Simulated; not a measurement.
hypothetical HfO2 (CdI2 type)

```xyz
6
Lattice="6.5047 0.0000 0.0000 -1.6262 2.8166 0.0000 0.0000 0.0000 5.6618" Properties=species:S:1:pos:R:3 pbc="T T T"
Hf     0.0000     0.0000     0.0000
Hf     3.2523     0.0000     0.0000
O      0.0000     1.8777     0.9702
O      3.2523     1.8777     0.9702
O      1.6262     0.9389     4.6916
O      4.8785     0.9389     4.6916
```

The atoms are displaced by Q × the pattern below (from a DFPT mode at M = (0.5, 0.0, 0.0), largest move 1; Q in Å), at fixed cell. (q is in reciprocal vectors of the primitive cell; the cell shown is doubled to hold the pattern.)

```json
[
 {"atom": "Hf1", "x": "-0.046", "y": "-0.026", "z": "-0.011"},
 {"atom": "Hf2", "x": "0.046", "y": "0.026", "z": "0.011"},
 {"atom": "O3", "x": "-0.455", "y": "-0.263", "z": "0.851"},
 {"atom": "O4", "x": "0.455", "y": "0.263", "z": "-0.851"},
 {"atom": "O5", "x": "0.455", "y": "0.263", "z": "-0.851"},
 {"atom": "O6", "x": "-0.455", "y": "-0.263", "z": "0.851"}
]
```

Method: PBE (plane waves to 420 eV, PAW, scalar-relativistic). k mesh 6×12×6 (Γ-centred), Fermi-Dirac smearing 0.05 eV. The energy includes the smearing's −TS. HfO2 is run without spin polarisation. HfO2 was placed on the CdI2 prototype; in this space group it isn't among the measured cells at hand, so it is a hypothetical phase, unless it forms under other conditions; bulk HfO2 is monoclinic (space group No. 14) at ambient conditions, and the cubic fluorite phase (No. 225) needs high temperature or stabilisation. HfO2 was relaxed with its symmetry unable to fall. Spin-orbit coupling is left out, though Hf is heavy. The PAW data are the program's earlier set. The zero of ΔE is the undisplaced structure.

```json
[
 {"Q (Å)": "-0.1000", "ΔE (meV/cell)": "withheld"},
 {"Q (Å)": "-0.0833", "ΔE (meV/cell)": "201.1"},
 {"Q (Å)": "-0.0667", "ΔE (meV/cell)": "128.5"},
 {"Q (Å)": "-0.0500", "ΔE (meV/cell)": "72.2"},
 {"Q (Å)": "-0.0333", "ΔE (meV/cell)": "32.0"},
 {"Q (Å)": "-0.0167", "ΔE (meV/cell)": "8.0"},
 {"Q (Å)": "0.0000", "ΔE (meV/cell)": "0.0"},
 {"Q (Å)": "0.0167", "ΔE (meV/cell)": "8.0"},
 {"Q (Å)": "0.0333", "ΔE (meV/cell)": "32.0"},
 {"Q (Å)": "0.0500", "ΔE (meV/cell)": "72.2"},
 {"Q (Å)": "0.0667", "ΔE (meV/cell)": "128.5"},
 {"Q (Å)": "0.0833", "ΔE (meV/cell)": "201.1"},
 {"Q (Å)": "0.1000", "ΔE (meV/cell)": "withheld"}
]
```

Question: Fit an even polynomial form (powers 2, 4) to the given rows and predict ΔE at Q = 0.1000.

Answer: Least squares on the 11 given rows: ΔE = (28780)·Q² + (28580)·Q⁴, in meV/cell with Q in Å; root-mean-square residual 0.06 meV/cell. At 0.1000 the fit gives 290.7 meV/cell; the calculation gives 290.2 meV/cell, so the extrapolation is off by 0.5 (+0.2 %). The rounding of Q in the table is enough to cause this miss and makes the Q⁴ coefficient uncertain, so the miss is no sign of higher powers. The quadratic term alone would give 287.8 meV/cell.

(A displaced cell: forces are minus the slopes of the energy, force constants its curvatures, and phonons follow from these.)
